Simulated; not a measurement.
## Property card for two-dimensional CaH2Si2

CaH$_{2}$Si$_{2}$:
```xyz
5
Lattice="3.2447 0.0000 0.0000 -1.6224 2.8100 0.0000 0.0000 0.0000 41.0000" Properties=species:S:1:pos:R:3 pbc="T T F"
H      0.0000     1.8733    16.7273
Si     0.0000     1.8733    18.2193
Ca     0.0000     0.0000    20.5000
Si     1.6224     0.9367    22.7807
H      1.6224     0.9367    24.2727
```
Free-standing layer in the xy plane with vacuum along z and no interaction between images.

Method: r²SCAN+D4 in a plane-wave PAW code. Lattice and atoms are relaxed at this level; other levels are named.

Structure:

In-plane lattice: a = 3.245 Å
Distance between the outermost nuclei: 7.55 Å

Electronic structure:

Electronic character: metallic
Work function: 4.67 eV

Phonons:

* **Highest zone-centre frequency**: 2175 cm⁻¹
* **Dynamical stability at Γ**: no clearly imaginary mode

Charges:

Bader charges: H -0.66, Si +0.07, Ca +1.17 e

Space group P-3m1 (H-capped MSi2 (111) trilayer-type). The layer was typed in or built on a layer type; whether it exists free-standing was not checked. The cell was relaxed with r²SCAN+D4 under the symmetry of its start. As this level gives no gap, phonon frequencies hold no LO–TO term and depend on the k-mesh and smearing (Fermi–Dirac, 0.1 eV here).

Potentials: the later of the program's two PAW sets.
